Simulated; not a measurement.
Ag:
```xyz
1
Lattice="-1.6330 1.6330 1.6330 1.6330 -1.6330 1.6330 1.6330 1.6330 -1.6330" Properties=species:S:1:pos:R:3 pbc="T T T"
Ag     0.0000     0.0000     0.0000
```

Relaxed with r²SCAN. Special points in fractions of this cell's reciprocal vectors: Γ (0.000, 0.000, 0.000); H (0.500, -0.500, 0.500); N (0.000, 0.000, 0.500); P (0.250, 0.250, 0.250).

Task: List the band energies nearest the Fermi level at these points for plane-wave PAW r²SCAN with spin–orbit coupling.

Result: In eV from the Fermi level; about four levels below and three above (degenerate sets whole), none deeper than 8.9 eV; … stands for higher levels left out; points with the same levels are listed once.

```tsv
k	below	above
Γ	-3.84 -3.84 -3.84 -3.84	…
H	-3.25 -3.25 -3.25 -3.25 -2.87 -2.87	6.70 6.70 7.39 7.39 7.39 7.39
N	-3.73 -3.73 -2.85 -2.85	0.05 0.05 4.17 4.17
P	-3.72 -3.72 -3.72 -3.72	5.89 5.89 6.33 6.33
```

Space group Im-3m (bcc (W type)). The workflow started from a Materials Project entry (that database holds measured and hypothetical structures alike); the Crystallography Open Database copy checked does not list it. It is not the phase usual at ambient conditions (space group No. 225). The cell keeps a stress of about 0.005 GPa. Symmetry was held in the r²SCAN relaxation. At this level the phase is mechanically unstable. The run is not spin-polarised.

Potentials: the earlier of the program's two PAW sets.
